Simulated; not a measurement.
AlB2:
```cif
data_AlB2
_chemical_formula_sum 'Al1 B2'
_space_group_name_H-M_alt 'P 1'
_space_group_IT_number 1
_cell_length_a 2.99547
_cell_length_b 2.99547
_cell_length_c 3.26216
_cell_angle_alpha 90.000
_cell_angle_beta 90.000
_cell_angle_gamma 120.000
loop_
_space_group_symop_operation_xyz
  'x, y, z'
loop_
_atom_site_label
_atom_site_type_symbol
_atom_site_fract_x
_atom_site_fract_y
_atom_site_fract_z
_atom_site_occupancy
Al1 Al 0.00000 0.00000 0.00000 1
B1 B 0.66667 0.33333 0.50000 1
B2 B 0.33333 0.66667 0.50000 1
```

Relaxed with r²SCAN.

Question: Decompose the optical modes at the zone centre into irreducible representations, and say which are infrared and Raman allowed.

Answer: Point group 6/mmm: Γ_opt = A2u + B1g + E1u + E2g. Infrared: A2u, E1u. Raman: E2g.

Question: Assign frequencies (DFPT, r²SCAN (plane waves, PAW)).

Answer: E1u 301, A2u 428, B1g 506, E2g 987 cm⁻¹.

Subscripts of B labels follow the axes of the standard setting.

Space group P6/mmm. The r²SCAN relaxation kept the symmetry of its start; of distortions, only those at the zone centre were tested. As this level gives no gap, phonon frequencies hold no LO–TO term and depend on the k-mesh and smearing (Fermi–Dirac, 0.1 eV here).

Potentials: the later of the program's two PAW sets.
